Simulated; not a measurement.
Input file for the program:

Input:
```yaml
crystal:
  lattice:
    - [1.6142030829, 0.9319605844, 5.9003415818]
    - [-1.6142030829, 0.9319605844, 5.9003415818]
    - [0.0, -1.8639211689, 5.9003415818]
  atoms:
    - { symbol: Sc, position: [0.5, 0.5, 0.5] }
    - { symbol: Pd, position: [0.0, 0.0, 0.0] }
    - { symbol: N, position: [0.8939420114, 0.8939420114, 0.8939420114] }
    - { symbol: N, position: [0.1060579886, 0.1060579886, 0.1060579886] }
kpoints:
  mp_grid: { grid: [15, 15, 15] }
basis: { xc_grid: 2 }
hamiltonian:
  xc: pbesol
  pseudopotentials: { kind: paw }
scf:
  occupations: { method: gaussian, width: 0.05 }
relax:
  f_tol: 0.002
  max_steps: 60
  cell: { stress_tol: 0.015 }
output: { eigenvalues: true }
```

Output (shortened):

```
basis.fft_grid_basis auto: the FFT boxes are laid along the combinations [[1, 0, -1], [0, 1, -1], [0, 0, 1]] of the cell's own vectors, 3.228, 3.228 and 6.188 …
Pseudopotential: Sc, paw, valence charge 11
Pseudopotential: Pd, paw, valence charge 18
Pseudopotential: N, paw, valence charge 5
Functional definition: PBEsol
Crystal: 4 atoms, lattice volume = 53.258 Å³
Basis set: ecut = 420 eV, 1039 PW (Γ), FFT grids on a1−a3, a2−a3, a3, exchange–correlation on 48×48×90 points (8 copies of the dense FFT grid, shifted against one another)
Bands: 24, of which v1, the nominal top of the filled ones, is band 20 counted from 1 (19 counted from 0)
Symmetry: 12 space group operations
Space group: R-3m (ITA 166), of the structure as read, at distance tolerance 3.8e-5 Å
k-points: 344 of 3375
the search or the solves at the SCF's close seem to have found levels that the self-consistency loop had missed (the run counts 1) …
SCF 1 converged in 8 iterations: F = -9775.795036 eV  dr2 = 1.18e-8
relax step   1: F+E_penalty+E_count = -9775.79503618 eV  Δ(F+E_penalty+E_count) = +0.000e0 eV  max|allowed force component| = 1.857e-2 eV/Å  Δτ_max = 0.0000 Å  P = +0.017 GPa  Ω = 53.258 Å³  (8 SCF iters, dr2 threshold 1.00e-7 eV, accepted)
Crystal: 4 atoms, lattice volume = 53.270 Å³
SCF 2 converged in 6 iterations: F = -9775.795025 eV  dr2 = 2.07e-10
relax step   2: F+E_penalty+E_count = -9775.79502525 eV  Δ(F+E_penalty+E_count) = +1.093e-5 eV  max|allowed force component| = 6.524e-3 eV/Å  Δτ_max = 0.0009 Å  P = +0.001 GPa  Ω = 53.270 Å³  energy of the carried Pulay correction = -2.866e-5 eV  (6 SCF …
Crystal: 4 atoms, lattice volume = 53.270 Å³
SCF 3 converged in 6 iterations: F = -9775.795026 eV  dr2 = 1.06e-11
relax step   3: F+E_penalty+E_count = -9775.79502643 eV  Δ(F+E_penalty+E_count) = -1.183e-6 eV  max|allowed force component| = 1.444e-6 eV/Å  Δτ_max = 0.0004 Å  P = +0.003 GPa  Ω = 53.270 Å³  energy of the carried Pulay correction = -2.942e-5 eV  (6 SCF …
Crystal: 4 atoms, lattice volume = 53.270 Å³
SCF 4 converged in 8 iterations: F = -9775.795039 eV  dr2 = 6.34e-16
relax step   4: F+E_penalty+E_count = -9775.79503918 eV  Δ(F+E_penalty+E_count) = -1.275e-5 eV  max|allowed force component| = 6.134e-6 eV/Å  Δτ_max = 0.0000 Å  P = +0.004 GPa  Ω = 53.270 Å³  stress off target by 2.87e-2 GPa  SCF on the basis re-selected at …
Crystal: 4 atoms, lattice volume = 53.265 Å³
SCF 5 converged in 6 iterations: F = -9775.795050 eV  dr2 = 4.71e-12
relax step   5: F+E_penalty+E_count = -9775.79504965 eV  Δ(F+E_penalty+E_count) = -1.047e-5 eV  max|allowed force component| = 1.523e-4 eV/Å  Δτ_max = 0.0003 Å  P = +0.002 GPa  Ω = 53.265 Å³  energy of the carried Pulay correction = +9.244e-6 eV  (6 SCF …
Crystal: 4 atoms, lattice volume = 53.265 Å³
SCF 6 converged in 8 iterations: F = -9775.795043 eV  dr2 = 7.97e-15
relax step   6: F+E_penalty+E_count = -9775.79504329 eV  Δ(F+E_penalty+E_count) = +6.358e-6 eV  max|allowed force component| = 1.668e-4 eV/Å  Δτ_max = 0.0000 Å  P = +0.002 GPa  Ω = 53.265 Å³  stress off target by 4.79e-3 GPa  SCF on the basis re-selected at …
SCF converged after 8 iterations
Stability not checked: this state was not tested for a lower state beside it, because too few of the mixer's solves of this state at the end of the SCF gave a …
Free energy (F): -9775.795043 eV
Harris-Foulkes:  -9775.795043 eV  (|F-HF|=0.00e0)
Internal energy: -9775.789911 eV  (E = F + TS)
E sigma→0 (E₀):  -9775.792477 eV
Entropy (-TS):   -0.005132 eV (-1.283 meV/atom)
Fermi energy:    10.982491 eV
--- Per-component energies (eV) ---
  E_band       = -406.061332
  E_kinetic    = 1030.932435
  E_local      = -3541.331020  (includes V_loc(G=0)·N_el)
  E_nonlocal   = 392.488587
  E_hartree    = 1340.826396
  E_xc         = -388.773595
  E_vxc        = -490.008847  (∫ρ·V_xc dr)
  E_paw        = -4859.105658  (= ΣΔE_a)
  E_vpaw       = -479.795675  (= ΣTr[D̂ρ^β])
  E_aug_tail   = 0.000395  (compensation charges beyond the density's cutoff)
  E_ewald      = -3751.315198
  E_core_change = 0.487747  (= ΣΔE_core)
  E_smearing   = -0.005132  (= −TS)
  E_closure    =  0.000000  (closes the sum)
  Σ components = -9775.795043   (vs F -9775.795043, Δ=0.00e0)
--- Forces (eV/Å), atoms counted from 1 ---
  atom   1  Sc     0.00000000     0.00000000     0.00000000
  atom   2  Pd     0.00000000     0.00000000     0.00000000
  atom   3  N      0.00000000     0.00000000    -0.00016677
  atom   4  N      0.00000000     0.00000000     0.00016677
  max |Σ_I F_I| component: 1.85e-17 eV/Å
--- Stress (GPa, compression-positive) ---
        0.000214       0.000000       0.000000
        0.000000       0.000214       0.000000
        0.000000       0.000000       0.004791
  P = ⅓ Tr σ = 0.0017 GPa (0.017 kbar)
--- Band table (eV; the first three rows and the last of 344) ---
  k-point 0: bands = ["-73.9501", "-40.2673", "-39.3606", "-39.3606", "-36.4874", "-15.4123", "-15.0679", "-15.0679", "-3.6188", "-1.4489", "4.6201", "6.8935", "6.9817", "6.9817", "8.3687", "8.3687", "9.9932", "9.9949", "9.9949", "10.7831", "10.7831", …
  k-point 1: bands = ["-73.9500", "-40.2670", "-39.3626", "-39.3611", "-36.4847", "-15.4068", "-15.0934", "-15.0727", "-3.5664", "-1.4679", "4.6627", "6.9015", "6.9747", "6.9899", "8.3430", "8.4094", "9.6758", "9.9715", "10.3706", "10.6239", "10.7623", …
  k-point 2: bands = ["-73.9496", "-40.2665", "-39.3682", "-39.3626", "-36.4772", "-15.3913", "-15.1648", "-15.0863", "-3.4172", "-1.5221", "4.7844", "6.7039", "7.0131", "7.2005", "8.2774", "8.5262", "9.3955", "9.8737", "10.2418", "10.7530", "10.7549", …
  k-point 343: bands = ["-73.9500", "-40.2671", "-39.3626", "-39.3611", "-36.4846", "-15.4106", "-15.0934", "-15.0727", "-2.9049", "-2.4575", "6.2634", "7.1777", "7.4312", "7.5123", "7.5489", "8.3416", "8.3698", "8.4537", "8.7153", "12.0436", "12.1374", …
--- Relaxed structure (4 steps of the walk, 4 accepted, 2 SCFs on fresh bases) ---
  F+E_penalty+E_count = -9775.79504329 eV   max|allowed force component| = 1.668e-4 eV/Å   (the final SCF, on the basis selected at the relaxed cell)
  cell:  # Å, volume = 53.2653 Å³
    - [1.6145206295761945, 0.9321439200813572, 5.89884169077278]
    - [-1.6145206295761945, 0.9321439200813572, 5.89884169077278]
    - [0.0, -1.8642878402127023, 5.898841690764881]
  atoms:
    - { symbol: Sc, position: [0.5000000000000001, 0.5000000000000001, 0.49999999999999994] }
    - { symbol: Pd, position: [0.0, 0.0, 0.0] }
    - { symbol: N, position: [0.8938835225517442, 0.8938835225517442, 0.8938835225517442] }
    - { symbol: N, position: [0.10611647744825578, 0.10611647744825578, 0.10611647744825574] }
```

Cost: very roughly 120 core-seconds on shared cores.

The start of the workflow was typed in or built on a structure type; neither database checked (COD, Materials Project) lists it. Its standing as an ambient phase is unchecked. The cell was relaxed with PBEsol under the symmetry of its start; whether a distortion lowers the energy is not shown. The run is not spin-polarised. Spin–orbit coupling is left out wherever it is not named.

Potentials: the later of the program's two PAW sets.

The program is a plane-wave DFT code.
